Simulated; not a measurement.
SrSi in space group Cmcm (No. 63; Sr on 4c, Si on 4c) is relaxed with plane-wave PAW PBE. What lattice parameters of the conventional cell result?

a = 4.818 Å, b = 11.373 Å, c = 4.049 Å.

Give the free coordinates with the occupied sites.

In one choice of origin and axes:

```tsv
atom	site	symmetry	x	y	z
Sr	4c	m2m	0.0000	0.6391	0.2500
Si	4c	m2m	0.0000	0.0640	0.7500
```

Is it a metal or does it have a gap at this level?

No gap at this level.

The first step of the workflow began from a Materials Project structure, measured or hypothetical; the Crystallography Open Database files this formula in space group No. 63, but the cells were not matched. Its standing as an ambient phase is unchecked. Symmetry was held in the PBE relaxation; of distortions, only those at the zone centre were tested. Scalar-relativistic: spin–orbit coupling is off unless named, which matters more the heavier the elements.

Potentials: the later of the program's two PAW sets.
